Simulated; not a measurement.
Relaxed-ion elastic tensor of CdS (rock salt, Fm-3m) in GPa (Voigt order), the unnamed program at the PBE level (PAW); density 5.78 g/cm³, 20.74 Å³ per atom.

```csv
,1,2,3,4,5,6
1,119,48.9,48.9,0.0,0.0,0.0
2,48.9,119,48.9,0.0,0.0,0.0
3,48.9,48.9,119,0.0,0.0,0.0
4,0.0,0.0,0.0,33.2,0.0,0.0
5,0.0,0.0,0.0,0.0,33.2,0.0
6,0.0,0.0,0.0,0.0,0.0,33.2
```

Question: Is the crystal mechanically stable?

Answer: Yes: the smallest eigenvalue of C is 33.2 GPa.

Question: Work out the Voigt, Reuss and Hill averages.

Answer: K_V = 72.1, K_R = 72.1, K_H = 72.1; G_V = 33.9, G_R = 33.8, G_H = 33.8 GPa.

Question: Give Young's modulus, Poisson's ratio, Pugh's ratio and the universal anisotropy index.

Answer: E = 9KG/(3K + G) = 87.8 GPa; ν = 0.30; K/G = 2.13 (ductile by the Pugh limit of 1.75); A_U = 5G_V/G_R + K_V/K_R − 6 = 0.00.

Question: Estimate the sound speeds and the Debye temperature.

Answer: v_l = √((K + 4G/3)/ρ) = 4500 m/s, v_t = √(G/ρ) = 2420 m/s, mean 2700 m/s; Θ = (h/k)(3n/4πV)^(1/3) v_m = 293 K.

Question: Give the Zener ratio and Young's modulus along [100], [110] and [111].

Answer: A = 2C44/(C11 − C12) = 0.95; 1/E = S11 − 2(S11 − S12 − S44/2)Γ with Γ = 0, 1/4, 1/3 gives 90.1, 87.2, 86.3 GPa.

This is a known high-pressure phase of the composition, computed here at zero pressure and temperature. Symmetry was held in the PBE relaxation. At this level the phase is dynamically unstable (imaginary phonons).

Potentials: the later of the program's two PAW sets.
